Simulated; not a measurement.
AgI:
```cif
data_Ag4I4
_chemical_formula_sum 'Ag4 I4'
_space_group_name_H-M_alt 'Fm-3m'
_space_group_IT_number 225
_space_group_name_Hall '-F 4 2 3'
_cell_length_a 5.98523
_cell_length_b 5.98523
_cell_length_c 5.98523
_cell_angle_alpha 90.000
_cell_angle_beta 90.000
_cell_angle_gamma 90.000
loop_
_atom_site_label
_atom_site_type_symbol
_atom_site_symmetry_multiplicity
_atom_site_Wyckoff_symbol
_atom_site_fract_x
_atom_site_fract_y
_atom_site_fract_z
_atom_site_occupancy
Ag1 Ag 4 a 0.00000 0.00000 0.00000 1
I1 I 4 b 0.50000 0.50000 0.50000 1
```
(The calculation used a cell of 2 atoms; values per cell refer to that cell.)

This is the PBEsol-relaxed structure.

Task: All from the unnamed program at the PBEsol level (PAW), unless another level is named. Give the electronic dielectric constant ε∞ (DFPT).

Result: 8.28.

Task: And the Born charges (a third of the trace)?

Result: Ag +1.65, I -1.65 e.

This is a known high-pressure phase of the composition, computed here at zero pressure and temperature. The cell was relaxed with PBEsol under the symmetry of its start; whether a distortion lowers the energy is not shown. No spin polarisation was allowed. Spin–orbit coupling is left out wherever it is not named.

Potentials: the later of the program's two PAW sets.
